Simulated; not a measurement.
One crystal and one scan (scan of one atom of the cell) at two levels, PBE (plane waves to 420 eV, PAW, scalar-relativistic) and r2SCAN (plane waves to 500 eV, PAW, scalar-relativistic), each from its own relaxed cell and on its own mesh.

The crystal is VO$_{2}$ (rutile); one O atom of a 6-atom cell moves by s towards the nearest neighbour, with its periodic images.

The energy includes the smearing's −TS. Relaxed VO2 ends ferromagnetic. This is a high-temperature form of VO2. VO2 is run spin-polarised and with no Hubbard U. VO2 was relaxed with its symmetry unable to fall. Other magnetic orders were not checked, so this need not be the ground state. (PBE) Left out: 4 of 11 points, with atoms too close for the PAW data. (PBE) Relaxed VO2 ends ferromagnetic. (r2SCAN) Left out: 4 of 11 points, with atoms too close for the PAW data. (r2SCAN) Relaxed VO2 ends ferromagnetic. With partly filled bands, energies and forces of such displacements shift with the k mesh and the smearing.

```json
[
 {"quantity": "Lattice constant a (Å)", "run 1": "4.584", "run 2": "4.540"},
 {"quantity": "Lattice constant c (Å)", "run 1": "2.839", "run 2": "2.830"},
 {"quantity": "Relaxed volume (Å³/atom)", "run 1": "9.94", "run 2": "9.72"},
 {"quantity": "Force constant k = d²E/ds² at s = 0 (finite differences) (eV/Å²)", "run 1": "9.52", "run 2": "9.36"}
]
```

### Question
Which run is which level?

### Answer
Run 1 is PBE, run 2 is r2SCAN. PBE gives the higher value for: lattice constant a; lattice constant c; relaxed volume; force constant k = d²E/ds² at s = 0. Both give the same shape of the curve: a single well with its minimum at or next to zero displacement. Neither level is exact: the differences show how much the result hangs on the functional.

(For displaced atoms, the force is minus the slope of the energy, and its curvature is a force constant, which sets phonon frequencies.)
